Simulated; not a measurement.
A starting guess for C:

```xyz
24
Lattice="6.8900 0.0000 0.0000 -3.4450 5.9669 0.0000 0.0000 0.0000 6.8000" Properties=species:S:1:pos:R:3 pbc="T T T"
C      1.4300     3.9779     5.1000
C      2.8350     3.9779     5.1000
C      0.7150     5.2164     5.1000
C      4.8625     0.4662     5.1000
C     -0.7150     5.2164     5.1000
C      2.0275     0.4662     5.1000
C     -1.4300     3.9779     5.1000
C      4.0550     3.9779     5.1000
C     -0.7150     2.7395     5.1000
C      5.4725     1.5228     5.1000
C      0.7150     2.7395     5.1000
C      1.4175     1.5228     5.1000
C      4.8750     1.9890     1.7000
C     -0.6100     1.9890     1.7000
C      4.1600     3.2274     1.7000
C     -2.0275     4.4442     1.7000
C      2.7300     3.2274     1.7000
C      2.0275     4.4442     1.7000
C      2.0150     1.9890     1.7000
C      0.6100     1.9890     1.7000
C      2.7300     0.7506     1.7000
C     -1.4175     5.5007     1.7000
C      4.1600     0.7506     1.7000
C      1.4175     5.5007     1.7000
```

What pressure and largest force component does DFT-r²SCAN+D4 with PAW potentials find here?

-3.9 GPa and 0.48 eV/Å.

Cell and atoms are relaxed under the start's symmetry. What changes?

The volume shrinks by 2.9 % and the energy changes by -4 meV/atom; space group P6_3/mmc. Structure at the end of this first relaxation, on a coarse k-mesh:
```xyz
24
Lattice="6.8462 0.0000 0.0000 -3.4231 5.9290 0.0000 0.0000 0.0000 6.6903" Properties=species:S:1:pos:R:3 pbc="T T T"
C      1.4148     3.9521     5.0178
C      2.8171     3.9527     5.0178
C      0.7069     5.1782     5.0178
C      4.8317     0.4633     5.0178
C     -0.7069     5.1782     5.0178
C      2.0145     0.4633     5.0178
C     -1.4148     3.9521     5.0178
C      4.0291     3.9527     5.0178
C     -0.7079     2.7277     5.0178
C      5.4377     1.5129     5.0178
C      0.7079     2.7277     5.0178
C      1.4085     1.5129     5.0178
C      4.8379     1.9769     1.6726
C     -0.6060     1.9762     1.6726
C      4.1310     3.2013     1.6726
C     -2.0146     4.4160     1.6726
C      2.7152     3.2013     1.6726
C      2.0146     4.4160     1.6726
C      2.0083     1.9769     1.6726
C      0.6060     1.9762     1.6726
C      2.7162     0.7508     1.6726
C     -1.4086     5.4657     1.6726
C      4.1300     0.7508     1.6726
C      1.4086     5.4657     1.6726
```

This is a hypothetical crystal of stacked γ-graphyne sheets (carbon hexagons joined by C≡C links), not graphite; the starting cell was built by geometry. Symmetry was held in the r²SCAN+D4 relaxation; its stability against distortions is not shown here.

Potentials: the later of the program's two PAW sets.
